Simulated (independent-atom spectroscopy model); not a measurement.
**X-ray reflectivity of Ru / Bi₂Se₃ / IrO₂ / NbN / GaAs**

Simulated: specular X-ray reflectivity by Parratt recursion with Névot-Croce roughness and Henke factors; no beam divergence or background; θ is the grazing angle of incidence, not 2θ. Photon energy 8047.8 eV; layers from the top.

```
 layer  density (g/cm³)  thickness (nm)  roughness of its top (nm)
    Ru            11.68            22.8                       0.24
Bi₂Se₃             6.28            31.2                       0.67
  IrO₂            11.33            3.42                       0.77
   NbN             8.39            36.6                        0.6
  GaAs             5.32       substrate                       0.98
```

(θ (°), log₁₀ R): (0.060, -0.01), (0.070, -0.01), (0.080, -0.01), (0.090, -0.01), (0.100, -0.01), (0.110, -0.02), (0.120, -0.02), (0.130, -0.02), (0.140, -0.02), (0.150, -0.02), (0.160, -0.02), (0.170, -0.03), (0.180, -0.03), (0.190, -0.03), (0.200, -0.03), (0.210, -0.03), (0.220, -0.03), (0.230, -0.04), (0.240, -0.04), (0.250, -0.04), (0.260, -0.04), (0.270, -0.05), (0.280, -0.05), (0.290, -0.05), (0.300, -0.05), (0.310, -0.06), (0.320, -0.06), (0.330, -0.07), (0.340, -0.07), (0.350, -0.07), (0.360, -0.08), (0.370, -0.09), (0.380, -0.09), (0.390, -0.10), (0.400, -0.11), (0.410, -0.12), (0.420, -0.14), (0.430, -0.16), (0.440, -0.18), (0.450, -0.22)

Away from its ends the grid shows no minima deeper than 0.02 in log₁₀ R, and log₁₀ R is -0.2 at 0.45°.
